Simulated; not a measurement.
CaCd$_{2}$As$_{2}$ in space group P-3m1 (No. 164; Ca on 1a, Cd on 2d, As on 2d) under volume change, the unnamed program at the r²SCAN level (PAW), shape and atoms relaxed at each volume.

```csv
V (Å³/atom),E − E(relaxed) (meV/atom),P (GPa),gap on the k-mesh (eV)
22.038,39.9,6.39,1.06
22.765,[?],[?],[?]
23.491,4.0,1.80,0.86
24.218,0.0,0.00,0.77
24.944,[?],[?],[?]
25.671,13.5,-2.83,0.58
26.397,29.0,-3.94,0.50
```

Problem. Some entries are withheld; supply them.

Solution. 
- 22.765, E − E(relaxed) (meV/atom): 16.8
- 22.765, P (GPa): 3.90
- 22.765, gap on the k-mesh (eV): 0.96
- 24.944, E − E(relaxed) (meV/atom): 3.6
- 24.944, P (GPa): -1.54
- 24.944, gap on the k-mesh (eV): 0.67

Problem. What does a third-order Birch–Murnaghan fit give for V₀, B₀ and B′?

Solution. V₀ = 24.22 Å³/atom, B₀ = 55.2 GPa, B′ = 4.3.

Problem. How does the gap respond to pressure near equilibrium?

Solution. dE_g/d ln V ≈ -3.1 eV, so dE_g/dP = −(dE_g/d ln V)/B₀ ≈ 57 meV/GPa (for the gap sampled on this mesh).

The first step of the workflow began from a Materials Project structure, measured or hypothetical; the Crystallography Open Database files this formula in space group No. 164, but the cells were not matched. Its standing as an ambient phase is unchecked. Symmetry was held in the r²SCAN relaxation; whether a distortion lowers the energy is not shown. Spin–orbit coupling is left out wherever it is not named.

Potentials: the later of the program's two PAW sets.
